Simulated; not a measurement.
**PaSb (CsCl-type structure)**

Computed with an electronic-structure code (plane waves, PAW, 420 eV cutoff): PBE+U (U_eff = 3 eV on Pa 5f), scalar-relativistic, collinear spin, Γ-centred 10×10×10 mesh, 0.05 eV Gaussian smearing; PAW files: the program's generated set soft_2.

```
CELL_PARAMETERS angstrom
3.81883 0.00000 0.00000
0.00000 3.81883 0.00000
0.00000 0.00000 3.81883
ATOMIC_POSITIONS crystal
Pa 0.00000 0.00000 0.00000
Sb 0.50000 0.50000 0.50000
```

This is a trial structure: such lanthanide and actinide compounds mostly take the rock-salt structure.

Magnetic state: ferromagnetic, site spin moments Pa 1.19 μB.

The geometry was relaxed with PBE+U and stays fixed; the gap of the first row includes a band path, the others are on their meshes. A negative pressure means that the level wants a smaller cell.

```csv
level,k-mesh,gap (eV),P (GPa),largest spin moment (μB),f electrons (Löwdin)
PBE+U (U_eff = 3 eV on Pa 5f),10×10×10,metal,0.0,1.19,1.46
PBE+U (U_eff = 5 eV on Pa 5f),10×10×10,metal,1.8,1.17,1.30
```

One more run on this cell gave a gap of zero (metallic), a pressure of 0.3 GPa, a largest spin moment of 0.32 μB. Which level was it?
A. PBE+U (U_eff = 2 eV on Pa 5f) (10×10×10)
B. PBE+U (U_eff = 3 eV on Pa 5f) with spin–orbit coupling, moments started along [001] (10×10×10)
C. HSE06 (6×6×6)
D. PBE+U (U_eff = 6 eV on Pa 5f) (10×10×10)

B.

One more run on this cell gave a gap of zero (metallic), a pressure of -3.5 GPa, a largest spin moment of 1.33 μB. Which level was it?
A. PBE+U (U_eff = 2 eV on Pa 5f) (10×10×10)
B. HSE06 (6×6×6)
C. PBE+U (U_eff = 3 eV on Pa 5f) with spin–orbit coupling, moments started along [001] (10×10×10)
D. PBE+U (U_eff = 6 eV on Pa 5f) (10×10×10)

B.

The levels offered and not asked for:
```tsv
level	k-mesh	gap (eV)	P (GPa)	largest spin moment (μB)	f electrons (Löwdin)
PBE+U (U_eff = 2 eV on Pa 5f)	10×10×10	metal	-1.2	1.18	1.56
PBE+U (U_eff = 6 eV on Pa 5f)	10×10×10	metal	2.6	1.15	1.24
```

**Reading the ladder.**

To first order a pressure P at this geometry moves the equilibrium volume by ΔV/V ≈ P/B0, with B0 = 84 GPa from PBE+U's equation of state: PBE+U (U_eff = 2 eV on Pa 5f) −1.17/83.5 = −1.4 %, about 27.5 Å³/atom; PBE+U (U_eff = 5 eV on Pa 5f) 1.82/83.5 = +2.2 %, about 28.5 Å³/atom; PBE+U (U_eff = 6 eV on Pa 5f) 2.60/83.5 = +3.1 %, about 28.7 Å³/atom; PBE+U (U_eff = 3 eV on Pa 5f) with spin–orbit coupling 0.27/83.5 = +0.3 %, about 27.9 Å³/atom; HSE06 −3.52/83.5 = −4.2 %, about 26.7 Å³/atom (from 27.85). These are estimates, not relaxations.

From U = 2 to 6 eV on Pa the pressure goes from -1.2 to 2.6 GPa, the crystal stays metallic, and the largest spin moment goes from 1.18 to 1.15 μB. A larger U localises the open shell and takes it out of the bonding, so the cell wants to grow.

Site moments are integrated over atomic spheres, and over Gaussian weights of 0.5 Å with spin–orbit coupling, which catches less, so rows with and without it don't compare exactly; the coupling itself also lowers spin moments.

Outside insulating oxides and halides a U of this size tends to overlocalise the f electrons and swell the cell by several per cent or more; the magnetism that it makes in a metal isn't a prediction either.

With a Hubbard U or exact exchange the result depends on the state in which the open shell ends, and a lower one can't be excluded.

The hybrid's mesh is coarser. The hybrid's pressure is less tightly converged. Pressures are a third of the stress tensor's trace.

Cost: 13 of the runs behind this (inputs of 2 atoms) needed 14 to 99 s of wall time each (median 16 s), on 2 threads (processor not recorded). Among them: PBE+U single point (10 runs), 14 to 20 s each; PBE+U single point with spin-orbit coupling, 74 s; HSE06 single point, 99 s. This isn't a like-for-like benchmark. The program was a development build.
